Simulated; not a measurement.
hypothetical SiGe (wurtzite)

```
SiGe
1.0
    3.90400     0.00000     0.00000
   -1.95200     3.38096     0.00000
    0.00000     0.00000     6.45490
Ge Si
2 2
Direct
  0.66667   0.33333   0.99956
  0.33333   0.66667   0.49956
  0.66667   0.33333   0.62564
  0.33333   0.66667   0.12564
```

In each cell atom 1 (Ge, nearest neighbour Si at 2.396 Å; its periodic images, 3.9 Å or more away, move with it) moves by s·(1.000, 0.000, 0.000) (along Cartesian x), the rest being held.

Computed with r2SCAN (plane waves to 500 eV, PAW, scalar-relativistic). k mesh 8×8×4 (Γ-centred), Fermi-Dirac smearing 0.05 eV. E stands for the smeared free energy. SiGe was placed on the wurtzite prototype; in this space group it isn't among the measured cells at hand, so it is a hypothetical phase, unless it forms under other conditions. SiGe was relaxed with its symmetry unable to fall. The zero of ΔE is the undisplaced structure.

```csv
s (Å),ΔE (meV/cell)
-0.240,356
-0.192,228
-0.144,withheld
-0.096,57
-0.048,14
0.000,0
0.048,14
0.096,57
0.144,withheld
0.192,228
0.240,356
```

Fit an even polynomial form (powers 2, 4) to the given rows and predict ΔE at s = -0.144.

Least squares on the 9 given rows: ΔE = (6188)·s² + (-122.3)·s⁴, in meV/cell with s in Å; root-mean-square residual 0.1 meV/cell. At -0.144 the fit gives 128 meV/cell; the calculation gives 128 meV/cell, the same to the digits shown. The quadratic term alone would give 128 meV/cell.

(For displaced atoms, the force is minus the slope of the energy, and its curvature is a force constant, which sets phonon frequencies.)
